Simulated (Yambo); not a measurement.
Yambo run on TlBr (rock salt, space group Fm-3m, No. 225). The wavefunctions come from this Quantum ESPRESSO step (PBE, PseudoDojo stringent norm-conserving files, scalar-relativistic):

```
&CONTROL
  calculation = 'nscf'
  pseudo_dir = './pseudo'
  outdir = './out'
/
&SYSTEM
  ibrav = 0
  nat = 2
  ntyp = 2
  ecutwfc = 90.4
  ecutrho = 361.6
  occupations = 'fixed'
  force_symmorphic = .true.
  nbnd = 329
/
&ELECTRONS
  conv_thr = 2e-09
  diago_full_acc = .true.
  diago_thr_init = 1e-08
/
ATOMIC_SPECIES
Br 79.9040 Br.upf
Tl 204.3800 Tl.upf
CELL_PARAMETERS angstrom
  0.000000000000   3.278738803000   3.278738803000
  3.278738803000   0.000000000000   3.278738803000
  3.278738803000   3.278738803000   0.000000000000
ATOMIC_POSITIONS crystal
Br   0.500000000000   0.500000000000   0.500000000000
Tl   0.000000000000   0.000000000000   0.000000000000
K_POINTS automatic
4 4 4 0 0 0
```

Yambo input:

```
rim_cut
gw0
dyson
el_el_corr
HF_and_locXC
ppa
em1d
RandQpts= 1000000
RandGvec= 1 Ry
EXXRLvcs= 90.4 Ry
VXCRLvcs= 361.6 Ry
Chimod= "HARTREE"
% BndsRnXp
 10 | 326 |
%
NGsBlkXp= 15 Ry
% LongDrXp
 1.0 | 1.0 | 1.0 |
%
PPAPntXp= 27.2114 eV
% GbndRnge
 1 | 326 |
%
GTermKind= "BG"
DysSolver= "n"
ExtendOut
% QPkrange
 1 | 1 | 19 | 20 |
 3 | 3 | 19 | 20 |
 7 | 7 | 19 | 20 |
 8 | 8 | 19 | 20 |
%
```

k points by index: 1 = Γ, 3 = L, 7 = X, 8 = W.

The o-*.qp file then holds:

```
#    K-point    Band    Eo [eV]    E [eV]    E-Eo [eV]    Vxc [eV]    Vnlxc [eV]    Sc|Eo [eV]    Sc|E [eV]    dSc/dw|Eo [eV]    Re(Z)    Im(Z)
#
    1    19    -1.894913    -3.994780    -2.099867    -14.06522    -19.14979    2.433991    2.984708    -7.135987    0.792238    -0.001493
    1    20    6.261300    6.740041    0.478741    -10.72425    -6.105107    -4.030962    -4.140405    -6.218524    0.813980    -0.001607
    3    19    0.000000    -1.732245    -1.732245    -15.11976    -18.32638    1.069203    1.474378    -6.364429    0.810444    -0.001282
    3    20    1.971770    2.025530    0.053760    -8.598868    -5.391015    -3.143533    -3.154093    -5.335751    0.836059    -0.001199
    7    19    -2.470585    -4.497474    -2.026889    -13.16672    -18.19031    2.461521    2.996702    -7.182849    0.791141    -0.003988
    7    20    5.272845    5.091532    -0.181314    -11.85997    -8.577750    -3.505089    -3.463539    -6.241265    0.813425    -0.001888
    8    19    -0.969415    -2.882145    -1.912730    -14.76376    -18.85949    1.714687    2.183004    -6.662078    0.803322    -0.001353
    8    20    3.797314    4.123603    0.326290    -9.627881    -5.782547    -3.451710    -3.519044    -5.612863    0.828999    -0.001614
```
(The two width columns are left out.) Convergence of these settings isn't established.

Spin-orbit coupling is not included.

Geometry relaxed with PBEsol.

This is not the ordinary phase of the substance; no match was found in the copy of COD used, and its stability was not checked.
